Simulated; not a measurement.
**BiB2As (ordering on zincblende): G0W0 against its settings**

BiB2As as one 4-atom ordering (P-4m2) on the zincblende lattice, relaxed with r2SCAN; one-shot G0W0 without spin-orbit coupling. (Calculated; spin-unpolarised; the phase may be known or hypothetical.)

```
CELL_PARAMETERS angstrom
3.61435 0.00000 0.00000
0.00000 3.61435 0.00000
0.00000 0.00000 5.17338
ATOMIC_POSITIONS crystal
As 0.00000 0.00000 0.00000
B 0.00000 0.50000 0.78076
Bi 0.50000 0.50000 0.50000
B 0.50000 0.00000 0.21924
```

Gaps are read over the mesh points alone. G0W0 values are finite-basis, finite-mesh values.

| start | potentials | frequency model | mesh | empty bands | screening cutoff (eV) | Kohn-Sham gap (eV) | G0W0 gap (eV) | rough cost |
| --- | --- | --- | --- | --- | --- | --- | --- | --- |
| PBE | PAW | contour deformation | 4×4×4 | 109 | 80 | 0.35 | 0.67 | 60 core-seconds |
| PBE | PAW | contour deformation | 4×4×4 | 254 | 140 | 0.35 | 0.73 | 5 core-minutes |
| PBE | PAW | contour deformation | 4×4×4 | 467 | 210 | 0.35 | 0.74 | 21 core-minutes |
| HSE06 | PAW | contour deformation | 4×4×4 | 254 | 140 | 0.91 | 0.98 | 8 core-minutes |
| LDA | PAW | contour deformation | 4×4×4 | 254 | 140 | 0.26 | 0.71 | 5 core-minutes |
| r2SCAN | PAW | contour deformation | 4×4×4 | 254 | 140 | 0.50 | 0.83 | 5 core-minutes |
| PBE | PAW | Godby-Needs pole | 4×4×4 | 254 | 140 | 0.35 | 0.79 | 4 core-minutes |
| PBE | PAW | contour deformation | 6×6×4 | 109 | 80 | 0.35 | 0.68 | 3 core-minutes |
| PBE | norm-conserving | contour deformation | 4×4×4 | 254 | 140 | 0.35 | 0.75 | 9 core-minutes |

G0W0 moves the gap on the mesh from 0.35 eV (PBE) to 0.74 eV (Γ to M). Renormalisation factors Z lie between 0.75 and 0.79.

Raising bands and cutoff together moves the gap by +0.06 eV (80 to 140 eV), then +0.01 eV (140 to 210 eV); the last step is small, which bounds nothing strictly. Starting from HSE06 (0.91 eV against PBE's 0.35 eV) gives 0.98 eV, +0.25 eV from G0W0@PBE at the same screening cutoff. Starting from LDA (0.26 eV against PBE's 0.35 eV) gives 0.71 eV, -0.02 eV from G0W0@PBE at the same screening cutoff. Starting from r2SCAN (0.50 eV against PBE's 0.35 eV) gives 0.83 eV, +0.10 eV from G0W0@PBE at the same screening cutoff. The Godby-Needs plasmon pole differs from contour deformation by +0.06 eV. A 6×6×4 mesh in place of 4×4×4 changes the opening over PBE by +0.02 eV (the gap on the mesh by +0.01 eV). Norm-conserving potentials (wave cutoff 1143 eV against 420 eV) shift the quasiparticle gap by +0.02 eV and the PBE gap by 0.00 eV. On these meshes the dielectric constant comes out too large, which adds an error that these runs don't bound. r2SCAN runs take a wave cutoff of 500 eV.

Hardware used for the timed runs behind this: 2 threads of Arm Neoverse V2. The hosts were shared with other jobs. The program was a development build.
